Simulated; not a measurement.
**Zr3Ag: distorted cells**

Method: DFT PBEsol, scalar-relativistic, plane waves, PAW.

Plane waves to 420 eV, a k mesh through Γ of 8×8×10 on the computed 4-atom cell and Gaussian smearing (0.10 eV); no spin polarisation.

Reference cell:

```yaml
crystal:
  lattice:
    - [4.56600, 0.00000, 0.00000]
    - [0.00000, 4.56600, 0.00000]
    - [0.00000, 0.00000, 3.98600]
  atoms:
    - { symbol: Zr, position: [0.50000, 0.50000, 0.00000] }
    - { symbol: Zr, position: [0.00000, 0.50000, 0.50000] }
    - { symbol: Zr, position: [0.50000, 0.00000, 0.50000] }
    - { symbol: Ag, position: [0.00000, 0.00000, 0.00000] }
```

Each variant moves atoms of this cell by the vectors given, if any (Å), and then applies a symmetric strain (tensor components, Cartesian axes). The reference cell isn't relaxed at this level. Energies are per atom at zero smearing, counted from the lowest variant. Pressure is positive in compression.

1. strain (xx yy zz yz xz xy, %) 1.56 1.43 1.85 0.36 -0.18 -0.50; moves: Zr1 (-0.029, 0.028, 0.277); Zr2 (0.221, -0.191, -0.078); Zr3 (-0.088, 0.128, 0.011); Ag4 (-0.104, 0.036, -0.210)
2. strain (xx yy zz yz xz xy, %) -1.40 -3.70 -2.75 2.00 -0.26 -1.31; moves: Zr1 (0.120, -0.002, -0.072); Zr2 (-0.266, -0.056, 0.156); Zr3 (-0.024, -0.189, -0.080); Ag4 (0.170, 0.246, -0.004)
3. strain (xx yy zz yz xz xy, %) 3.00 1.99 1.00 -0.08 0.00 0.00; moves: Zr1 (0.407, 0.000, 0.000); Zr2 (-0.273, 0.000, 0.000); Zr3 (-0.053, 0.000, 0.000); Ag4 (-0.082, 0.000, 0.000)
4. strain (xx yy zz yz xz xy, %) 1.67 -0.02 1.29 0.23 -0.14 0.60; moves: Zr1 (-0.107, 0.116, 0.178); Zr2 (0.133, -0.069, 0.075); Zr3 (-0.198, -0.003, -0.303); Ag4 (0.172, -0.044, 0.050)
5. strain (xx yy zz yz xz xy, %) 1.22 2.02 2.78 -2.18 0.85 3.00; moves: Zr1 (0.247, -0.112, -0.191); Zr2 (-0.130, 0.141, 0.186); Zr3 (0.062, 0.013, 0.126); Ag4 (-0.179, -0.042, -0.121)

```
variant  ΔE (meV/atom) P (GPa) largest force (eV/Å) space group
      1            0.0    -2.22                  2.54           P1
      2           34.2    11.36                  3.05           P1
      3           30.9    -3.21                  2.74           P2
      4           17.7     0.95                  2.93           P1
      5           86.2    -0.86                  3.31           P1
```

Cost: 5 timed runs behind this (PBEsol single point; inputs of 4 atoms) needed 14 to 29 s of wall time each (median 21 s), on one thread (processor not recorded). The program was a development build.
